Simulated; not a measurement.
# GdTe₂ in the CdCl2-type structure

Method: PBE+U (U_eff = 6 eV on Gd 4f), scalar-relativistic; collinear spin; PAW, 420 eV, 8×8×8 k-mesh, Gaussian smearing of 0.05 eV; PAW files: the program's generated set soft_2.

```
Gd Te
1.0
     2.29174    1.32314    6.05545
    -2.29174    1.32314    6.05545
     0.00000   -2.64628    6.05545
Gd Te
1 2
Direct
  0.00000 0.00000 0.00000
  0.24438 0.24438 0.24438
  0.75562 0.75562 0.75562
```

The start was a prototype's sites filled with these elements, not a measured cell.

The geometry is fixed. Moments are started on Gd in several ways. q is the propagation vector of an order in a doubled cell, in units of this cell's reciprocal vectors; doubled cells take an equivalent mesh or are counted from a ferromagnetic run in the same cell, unless said otherwise. Energies count from the first row, the state in which the cell was relaxed.

The starts:
- ferromagnetic
- no spin polarisation
- antiparallel, q = (0, 0, 1/2)

Task: Which start ends lowest?

Result: Lowest: antiparallel, q = (0, 0, 1/2), though «ferromagnetic» lies within 0.5 meV/atom, too near to part.

| start | largest typed moment (μB) | ΔE (meV/atom) | gap on the mesh (eV) | P (GPa) | final spin moments (μB) |
| --- | --- | --- | --- | --- | --- |
| ferromagnetic | 7.76* | 0.0 | metal | 0.0 | Gd 7.05; Te -0.06 |
| no spin polarisation | 0.00 | 2958.1 | metal | 1.4 | none |
| antiparallel, q = (0, 0, 1/2) | 7.00* | -0.5 | metal | 0.0 | Gd 7.07, -7.07 |

A star marks runs that didn't start from the typed moments alone: they went on from the state of an earlier run.

One antiparallel order alone stands against the parallel one, so the ranking is far from complete.

The atoms aren't at rest in: no spin polarisation (forces up to 0.46 eV/Å), so relaxing would lower that row.

The row without spin polarisation prices the pairing of the open shell's electrons, in one of several fillings that the shell can take under U, not a magnetic ordering energy.

Only orders that fit these small cells were tried, so the real crystal's order may be another.

Spin–orbit coupling is left out. Site moments are of spin, integrated over atomic spheres. The structure is layered, and this functional has no dispersion term, so the layers' spacing is poorly fixed, often too long, and so is what hangs on it.

Run times: 4 of the runs behind this (inputs of 3 to 6 atoms) took 45 s to 1.7 min of wall time each, on 2 threads of Arm Neoverse V2. Among them: PBE+U single point (2 runs, 3 to 6 atoms), 45 s to 1.7 min each; PBE+U fixed-volume relaxation (3 atoms), 95 s. Launch command: `dft run input.yaml --threads 2 --pin off --max-ram 2662MiB --backend cpu --events-out ev --progress --plain --runs-dir out`. This isn't a like-for-like benchmark. The hosts were shared, so the times are rough. The program was a development build.
